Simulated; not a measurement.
Data:

BeTe:
Space group F-43m (No. 216); a = b = c = 5.5544 Å, α = β = γ = 90.00°

```tsv
atom	site	symmetry	x	y	z
Be	4a	-43m	0.0000	0.0000	0.0000
Te	4d	-43m	0.7500	0.7500	0.7500
```
(The calculation used a cell of 2 atoms; values per cell refer to that cell.)

This is the LDA-relaxed structure.

**Question.** All from DFT-LDA with PAW potentials, unless another level is named. Give the band gap.

**Answer.** 1.79 eV (indirect).

**Question.** What about the smallest direct gap on the standard path?

**Answer.** 3.59 eV.

**Question.** Give the hole effective mass, band 1 of 3 at the edge.

**Answer.** 0.32 along [100], 2.6 along [110], 0.78 along [111] (mₑ).

The cell was relaxed with LDA under the symmetry of its start. Spin–orbit coupling is left out wherever it is not named.

Potentials: the earlier of the program's two PAW sets. The files were generated under PBE; for other functionals the program regenerates the frozen cores, and for LDA and PBEsol the local potential too.
